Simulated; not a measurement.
P2W in space group C2/m (No. 12; P on 4i, P on 4i, W on 4i) at seven volumes, plane-wave PAW PBEsol, shape and atoms relaxed at each. One row is withheld.

```tsv
V (Å³/atom)	P (GPa)
13.125	23.69
13.558	14.49
13.991	6.66
14.423	0.00
14.856	-5.64
15.289	?
15.721	-14.45
```

Q: Fit the shown pressures and predict the withheld one.

A: P = (3/2)B₀(x^(7/2) − x^(5/2))[1 + (3/4)(B′ − 4)(x − 1)] with x = (V₀/V)^(2/3). Least squares on the six rows gives V₀ = 14.424 Å³/atom, B₀ = 203 GPa, B′ = 4.45. At V = 15.289, x = 0.9619 and P = -10.39 GPa. The run itself gave -10.41 GPa.

The first step of the workflow began from a Materials Project structure, measured or hypothetical; the Crystallography Open Database files this formula in space group No. 12, but the cells were not matched. Its standing as an ambient phase is unchecked. The cell was relaxed with PBEsol under the symmetry of its start; of distortions, only those at the zone centre were tested. No spin polarisation was allowed. Spin–orbit coupling is left out wherever it is not named.

Potentials: the earlier of the program's two PAW sets. The files were generated under PBE; for other functionals the program regenerates the frozen cores, and for LDA and PBEsol the local potential too.
